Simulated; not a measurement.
## CsCl-type PaTe

The computed numbers are results of LDA, scalar-relativistic (collinear spin) in a plane-wave PAW code at 420 eV, 8×8×8 k-mesh, Gaussian smearing of 0.05 eV; PAW files: the program's generated set soft_2.

```
CELL_PARAMETERS angstrom
3.65355 0.00000 0.00000
0.00000 3.65355 0.00000
0.00000 0.00000 3.65355
ATOMIC_POSITIONS crystal
Pa 0.00000 0.00000 0.00000
Te 0.50000 0.50000 0.50000
```

This is a trial structure: such lanthanide and actinide compounds mostly take the rock-salt structure.

Magnetic state: non-magnetic, site spin moments none.

The cell is relaxed to zero pressure at this level.

Path: Γ–X–M–Γ–R–X | R–M, with Γ = (0.000, 0.000, 0.000), X = (0.000, 0.500, 0.000), M = (0.500, 0.500, 0.000), R = (0.500, 0.500, 0.500) in reciprocal vectors of the calculation's cell.

Question: Is it a metal or an insulator, and if it has a gap, where are the band edges on this path?

Answer: A metal: bands cross the Fermi level.

Levels between -3 and 5 eV from the Fermi level at the path's named points (both spins alike):
| point | below E_F (eV) | above E_F (eV) |
| --- | --- | --- |
| Γ | -2.26 -2.26 -1.94 -1.94 -1.94 | 0.34 0.34 0.34 0.74 2.11 2.11 2.11 2.80 3.74 3.74 3.74 |
| X | -2.94 -2.94 -1.18 -0.55 | 0.27 0.45 0.45 0.53 1.19 1.19 4.28 |
| M | -2.00 -1.88 | 0.39 0.39 0.97 0.97 1.02 1.02 1.11 1.25 1.89 2.57 |
| R |  | 0.55 0.55 0.55 0.99 0.99 0.99 1.14 |

The calculation's cell holds 29 valence electrons, an odd number. Without magnetic order each band takes two, so one stays part-filled and the crystal must be a metal. (Only strong correlation, outside this picture, could make a Mott insulator of it.)

Scalar-relativistic only: spin–orbit splittings of the heavy atoms' levels are missing. The starting moments died out; a magnetic state reached from other starts isn't excluded.

The run behind this (2 atoms in its input, 2 SCF iterations) took 10 s (wall time) on 4 threads of Arm Neoverse N1. The command was `dft run input.yaml --threads 4 --pin off --max-ram 4096MiB --backend cpu --events-out ev --progress --plain --runs-dir out`. The host was shared with other jobs. The program was a development build.
